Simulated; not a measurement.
Mo2CCl2:
```xyz
5
Lattice="3.1104 0.0000 0.0000 -1.5552 2.6937 0.0000 0.0000 0.0000 38.0000" Properties=species:S:1:pos:R:3 pbc="T T F"
Cl     0.0000     0.0000    15.9909
Mo     1.5552     0.8979    17.8454
C      0.0000     0.0000    19.0000
Mo     0.0000     1.7958    20.1546
Cl     0.0000     0.0000    22.0091
```
Free-standing layer in the xy plane with vacuum along z and no interaction between images.

Relaxed with r²SCAN+D4.

Problem. Tabulate the total density of states from r²SCAN+D4 in a plane-wave PAW code.

Solution. States/eV per cell of 5 atoms, means over 0.25 eV bins, energy of the bin centre from the Fermi level.

| E (eV) | total |
|---|---|
| -7.85 | 1.43 |
| -7.60 | 1.82 |
| -7.35 | 4.41 |
| -7.10 | 3.38 |
| -6.85 | 4.05 |
| -6.60 | 4.27 |
| -6.35 | 3.38 |
| -6.10 | 4.86 |
| -5.85 | 6.25 |
| -5.60 | 7.83 |
| -5.35 | 3.28 |
| -5.10 | 2.78 |
| -4.85 | 1.85 |
| -4.60 | 4.94 |
| -4.35 | 6.38 |
| -4.10 | 3.66 |
| -3.85 | 3.68 |
| -3.60 | 3.10 |
| -3.35 | 2.61 |
| -3.10 | 2.34 |
| -2.85 | 1.08 |
| -2.60 | 0.74 |
| -2.35 | 0.53 |
| -2.10 | 0.61 |
| -1.85 | 0.48 |
| -1.60 | 1.14 |
| -1.35 | 1.41 |
| -1.10 | 1.91 |
| -0.85 | 2.80 |
| -0.60 | 3.28 |
| -0.35 | 3.13 |
| -0.10 | 2.44 |
| 0.15 | 2.30 |
| 0.40 | 2.37 |
| 0.65 | 2.22 |
| 0.90 | 2.82 |
| 1.15 | 3.95 |
| 1.40 | 4.98 |
| 1.65 | 3.84 |
| 1.90 | 4.98 |
| 2.15 | 2.79 |
| 2.40 | 1.60 |
| 2.65 | 1.92 |
| 2.90 | 3.48 |
| 3.15 | 3.85 |
| 3.40 | 0.71 |
| 3.65 | 0.85 |
| 3.90 | 1.44 |
| 4.15 | 1.65 |
| 4.40 | 2.07 |
| 4.65 | 2.16 |

Space group P-3m1 (M2XT2 MXene (hcp sites)-type). The layer was typed in or built on a layer type; whether it exists free-standing was not checked. Symmetry was held in the r²SCAN+D4 relaxation; its stability against distortions is not shown here. The run is not spin-polarised. Spin–orbit coupling is left out wherever it is not named.

Potentials: the later of the program's two PAW sets.
